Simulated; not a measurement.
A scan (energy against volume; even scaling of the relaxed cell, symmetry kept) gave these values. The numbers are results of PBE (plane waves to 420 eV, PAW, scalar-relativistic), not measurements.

| Item | Value |
|---|---|
| Bulk modulus at fixed cell shape B₀ (third-order Birch-Murnaghan fit) | 66.7 GPa |
| Pressure derivative B₀′ (fit) | 4.4 |
| Equilibrium volume of the fit | 24.17 Å³/atom |

### Question
Of these crystals, all scanned alike, which one is it?
(A) LaGa₂ (space group P6/mmm)
(B) SrTl₂ (space group P6_3/mmc)
(C) AlV₂C (MAX-211 type, space group P6_3/mmc)
(D) Cd (hcp, Mg type)

### Answer
A, LaGa₂ (space group P6/mmm). The others have, for the bulk modulus at fixed cell shape: Cd 44.2 GPa, SrTl2 27.6 GPa, AlV2C 171 GPa

AlV2C is run without spin polarisation. AlV2C, usually written V2AlC, is a known MAX phase; its cell was built from the MAX-211 prototype and relaxed. All were relaxed with their symmetry unable to fall. LaGa2 is run without spin polarisation. Spin-orbit coupling is left out. The relaxed volume of Cd is well above the measured one; the method has no dispersion term. With the shape held, the modulus is that of even scaling; a crystal free to change shape is softer.

(A scan under strain: stresses follow from slopes of the energy per volume, elastic moduli from its curvatures.)
